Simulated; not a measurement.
**Settings compared: SrWI**

The input file (plane waves):

```yaml
crystal:
  lattice:
    - [4.520933, 0.0, 0.0]
    - [0.0, 4.520933, 0.0]
    - [0.0, 0.0, 8.739849]
  atoms:
    - { symbol: Sr, position: [0.0, 0.5, 0.2] }
    - { symbol: Sr, position: [0.5, 0.0, 0.8] }
    - { symbol: W, position: [0.0, 0.0, 0.0] }
    - { symbol: W, position: [0.5, 0.5, 0.0] }
    - { symbol: I, position: [0.0, 0.5, 0.7] }
    - { symbol: I, position: [0.5, 0.0, 0.3] }
  symmetry: { tolerance: 0.0003 }
kpoints:
  mp_grid: { grid: [4, 4, 2], shift: [0, 0, 0] }
magnetization:
  spin_polarized: false
scf:
  occupations: { method: fermi_dirac, width: 0.0276 }
hamiltonian:
  pseudopotentials: { kind: paw }
  xc: pbe
basis:
  ecutwfc: 420
output:
  forces: true
  stress: true
  eigenvalues: true
```

Run with:

```bash
dft run input.yaml --threads 1 --pin off --max-ram 2560MiB --backend cpu --events-out ev --progress --plain --runs-dir out
```

Origin of the cell: a known structure type with other elements, at an estimated volume, so it need not be a known compound.

Output of this run (shortened):

```
Pseudopotentials: kind: paw
Pseudopotential: Sr, paw, valence charge 10, recommended cutoff 420 eV (normal), Sr.paw
Pseudopotential: W, paw, valence charge 14, recommended cutoff 420 eV (normal), W.paw
Pseudopotential: I, paw, valence charge 17, recommended cutoff 420 eV (normal), I.paw
Functional definition: PBE
  exchange = pbe_x(kappa = kappa, mu = beta*pi^2/3)
  correlation = pbe_c(beta = beta)
Crystal: 6 atoms, lattice volume = 178.632 Å³
Basis set: ecut = 420 eV, 3477 PW (Γ), exchange–correlation on 64×64×120 points (8 copies of the dense FFT grid, shifted against one another)
Bands: 50, of which v1, the nominal top of the filled ones, is band 41 counted from 1 (40 counted from 0)
Symmetry: 16 space group operations
Space group: P4/nmm (ITA 129), of the structure as read, at distance tolerance 1.7e-3 Å
[… 7 lines left out …]
Initial density: superposition of atomic densities (neutral atoms: chi_scale 0, normalization atom), corrected by the library's trained network
Functional: x = pbe(κ = 0.804, μ = 0.219515), c = pbe(β = 0.066725)
SCF iter   1: F=—  HF=-42876.072052 eV  Δρ=7.01e-3  dr2=2.93e-1  defer=1
SCF iter   2: F=—  HF=-42876.065732 eV  Δρ=5.01e-3  dr2=1.35e-1  defer=15
SCF iter   3: F=—  HF=-42876.056718 eV  Δρ=3.75e-3  dr2=7.39e-2  defer=16
SCF iter   4: F=—  HF=-42876.046417 eV  Δρ=1.67e-3  dr2=1.70e-2  defer=16
SCF iter   5: F=—  HF=-42876.044499 eV  Δρ=5.96e-4  dr2=9.73e-4  defer=16
SCF iter   6: F=—  HF=-42876.044579 eV  Δρ=3.77e-4  dr2=4.53e-4  defer=16
SCF iter   7: F=—  HF=-42876.044533 eV  Δρ=1.36e-4  dr2=3.54e-5  defer=16
SCF iter   8: F=—  HF=-42876.044467 eV  Δρ=3.08e-5  dr2=2.60e-6  defer=16
SCF iter   9: F=—  HF=-42876.044468 eV  Δρ=1.41e-5  dr2=5.55e-7  defer=16
SCF iter  10: F=-42876.044467 eV  HF=-42876.044467 eV  Δρ=5.02e-6  dr2=7.67e-8
SCF 1 converged in 10 iterations: F = -42876.044467 eV  dr2 = 7.67e-8
SCF converged after 10 iterations
Free energy (F): -42876.044467 eV
Harris-Foulkes:  -42876.044467 eV  (|F-HF|=4.44e-8)
Internal energy: -42876.009126 eV  (E = F + TS)
E sigma→0 (E₀):  -42876.026797 eV
Entropy (-TS):   -0.035342 eV (-5.890 meV/atom)
Fermi energy:    10.533796 eV
--- Per-component energies (eV) ---
  E_band       = -1271.977307
  E_kinetic    = 1776.128839
  E_local      = -8476.836861  (includes V_loc(G=0)·N_el)
  E_nonlocal   = 234.873234
  E_hartree    = 3707.832362
  E_xc         = -1134.244126
  E_vxc        = -1056.308298  (∫ρ·V_xc dr)
  E_paw        = -32148.714135  (= ΣΔE_a)
  E_vpaw       = -1165.513999  (= ΣTr[D̂ρ^β])
  E_aug_tail   = -0.000139  (compensation charges beyond the density's cutoff)
  E_ewald      = -6835.048299
  E_smearing   = -0.035342  (= −TS)
  Σ components = -42876.044467   (vs F -42876.044467, Δ=0.00e0)
--- Forces (eV/Å), atoms counted from 1 ---
  atom   1  Sr     0.000000     0.000000     4.759770
  atom   2  Sr     0.000000     0.000000    -4.759770
  atom   3  W      0.000000     0.000000    -0.000000
  atom   4  W      0.000000     0.000000     0.000000
  atom   5  I      0.000000     0.000000    -0.616212
  atom   6  I      0.000000     0.000000     0.616212
  max |Σ_I F_I| component: 8.88e-16 eV/Å
--- Stress (GPa, compression-positive) ---
        0.647042       0.000000       0.000000
        0.000000       0.647042       0.000000
        0.000000       0.000000      16.930065
  P = ⅓ Tr σ = 6.0747 GPa (60.747 kbar)
```

The same input was run again with these changes:

1. `basis.ecutrho_ratio` default → 4
2. `accuracy` default → medium
3. `scf.lower_state_search` default → "off"
4. `basis.ecutwfc` 420 → "520 ev"; `scf.max_iter` default → 75

| run | end | SCF iterations | P (GPa) | max force component (eV/Å) | gap on mesh (eV) | moment (μB) | ΔE(σ→0) (meV/atom) |
| --- | --- | --- | --- | --- | --- | --- | --- |
| base | converged | 10 | 6.07 | 4.760 | none | – | 0 |
| 1 | converged | 10 | 6.07 | 4.760 | none | – | 0.00 |
| 2 | converged | 10 | 6.07 | 4.760 | none | – | 0.00 |
| 3 | converged | 10 | 6.07 | 4.760 | none | – | 0.00 |
| 4 | input refused | 0 | – | – | – | – | – |

Energies are compared only where functional, datasets, charge and starting cell are the same.

Caveats of the base run: no moments, though an odd count or open d shells may carry them; no spin-orbit coupling, though heavy elements are present; the k mesh is coarse if the cell is a metal.

Time of the base run: 4.4 s on 1 thread of Intel(R) Xeon(R) 6975P-C (Granite Rapids), on a shared host, peak memory 0.5 GiB, from the program's own first density.
